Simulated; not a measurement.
## Computed properties of LaNiO3

LaNiO3:
```
CELL_PARAMETERS angstrom
      2.70359     1.56092     4.31612
     -2.70359     1.56092     4.31612
      0.00000    -3.12184     4.31612
ATOMIC_POSITIONS crystal
  La 0.25000 0.25000 0.25000
  La 0.75000 0.75000 0.75000
  Ni 0.00000 0.00000 0.00000
  Ni 0.50000 0.50000 0.50000
  O  0.79787 0.25000 0.70213
  O  0.20213 0.75000 0.29787
  O  0.70213 0.79787 0.25000
  O  0.29787 0.20213 0.75000
  O  0.25000 0.70213 0.79787
  O  0.75000 0.29787 0.20213
```

Space group R-3c (No. 167); conventional cell a = 5.4072 Å, b = 5.4072 Å, c = 12.9483 Å, α = 90.00°, β = 90.00°, γ = 120.00°.

Method: the unnamed program at the PBEsol level (PAW). Structure relaxed to zero pressure with the same functional. Other levels are named where they apply.

### Cell and energy

* **Volume per atom**: 10.93 Å³
* **Density**: 7.46 g/cm³
* **Formation energy from the elements (no fitted shifts)**: -2.21 eV/atom

### Electronic structure

* **Electronic character**: metallic (no gap)
* **Density of states at the Fermi level**: 0.40 states/eV per atom (mean over ±0.08 eV)
* **Gap with spin–orbit coupling**: none (metallic)

### Magnetism

- Magnetic order: non-magnetic (starting moments vanished)

### Mechanics

- Bulk modulus (Birch–Murnaghan fit) = 191 GPa
- Pressure derivative B′ = 4.4
- Elastic constants (relaxed ions, GPa) = C11 = 240, C12 = 183, C13 = 142, C14 = 39.7, C33 = 315, C44 = 62.5
- Mechanical stability = stable (all eigenvalues of C positive)

### Phonons

Highest zone-centre frequency: 603 cm⁻¹
Zone-centre stability: no imaginary mode at Γ

The first step of the workflow began from a Materials Project structure, measured or hypothetical; the Crystallography Open Database files this formula in space group No. 167, but the cells were not matched. Its standing as an ambient phase is unchecked. The PBEsol relaxation kept the symmetry of its start. The workflow began spin-polarised and lost its moments. No Hubbard U is applied. The compound may be a true metal, but semilocal functionals without U, or a wrong spin order, can also close a gap. As this level gives no gap, shear constants depend on the k-mesh and smearing (Fermi–Dirac, 0.1 eV here). As this level gives no gap, phonon frequencies hold no LO–TO term and depend on the k-mesh and smearing (Fermi–Dirac, 0.1 eV here). On the denser mesh and wider smearing of the elastic run this cell carries a stress of 0.3 GPa. The references are the lowest solids computed at this level, not always the standard phases (solids in place of the gases). Spin–orbit coupling is left out wherever it is not named.

Potentials: the later of the program's two PAW sets.
